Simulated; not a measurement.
VAs4Si2:
```yaml
crystal:
  lattice:
    - [3.64245, 0.00000, 0.00000]
    - [-1.82123, 3.15446, 0.00000]
    - [0.00000, 0.00000, 46.00000]
  atoms:
    - { symbol: As, position: [0.33333, 0.66667, 0.39341] }
    - { symbol: Si, position: [0.66667, 0.33333, 0.41748] }
    - { symbol: As, position: [0.66667, 0.33333, 0.46878] }
    - { symbol: V, position: [0.00000, 0.00000, 0.50000] }
    - { symbol: As, position: [0.66667, 0.33333, 0.53122] }
    - { symbol: Si, position: [0.66667, 0.33333, 0.58252] }
    - { symbol: As, position: [0.33333, 0.66667, 0.60659] }
```
The run is spin-polarised; directions of the spins, atom by atom: 0 0 0 ↑ 0 0 0.
The layer is periodic in x and y and isolated along z.

In-plane strain on the PBE-relaxed layer, atoms relaxed; plane-wave PAW PBE. Strained cells keep their symmetry and size, so buckling under compression is not allowed; words on stability below refer to the unstrained layer.

| strain x / y (%) | ΔE (meV/atom) | tension xx (N/m) | tension yy (N/m) | thickness (Å) |
|---|---|---|---|---|
| -2 / -2 | 9.2 | -4.65 | -4.65 | 9.89 |
| -1 / 0 | 0.9 | -1.73 | -0.48 | 9.83 |
| 0 / 0 | 0.0 | 0.00 | 0.00 | 9.81 |
| 1 / 0 | 0.8 | 1.64 | 0.48 | 9.79 |
| 2 / 2 | 8.6 | 4.02 | 4.02 | 9.73 |

Space group P-6m2 (MA2Z4 (prismatic core, outer Z over the empty site)-type). The layer was typed in or built on a layer type; whether it exists free-standing was not checked. The cell was relaxed with PBE under the symmetry of its start; whether a distortion lowers the energy is not shown. Spin order of the final state: ferromagnetic, chosen from 2 collinear starts compared on coarse meshes (ties went to the first, and starts can fall back to one state), not a proven ground state.

Potentials: the later of the program's two PAW sets.
